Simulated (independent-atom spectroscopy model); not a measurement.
Simulated: angle-resolved photoelectron peak ratio of a uniform film on a substrate, with effective attenuation lengths from TPP-2M inelastic mean free paths (nominal band gaps) corrected for elastic scattering by the single-scattering albedo, Dirac-Hartree-Slater cross sections, magic-angle geometry in the dipole approximation. Angles are from the surface normal. Film B₄C (2.43 g/cm³) on Al₂O₃ (3.95 g/cm³), photon energy 5414.7 eV, peaks B 1s (film) and Al 1s (substrate).

Attenuation lengths: 9.55 nm for the film peak in the film, 7.36 nm for the substrate peak in the film and 6.94 nm in the substrate.

Q: The model is R = R∞·[1 − exp(−d/(L_f cos θ))]/exp(−d/(L_s cos θ)), with L_f and L_s the lengths of the film and substrate peaks in the film, and R∞ = 0.06013 the ratio of the two bulk signals. How thick is the film?

```tsv
emission angle (°)	film/substrate ratio
0	0.0827
10	0.0849
20	0.0917
30	0.106
40	0.132
45	0.153
50	0.185
55	0.235
```

A: d = 7.1 nm. At normal emission 1 − exp(−d/L_f) = 0.525 and exp(−d/L_s) = 0.381, which gives R ≈ 0.0827.
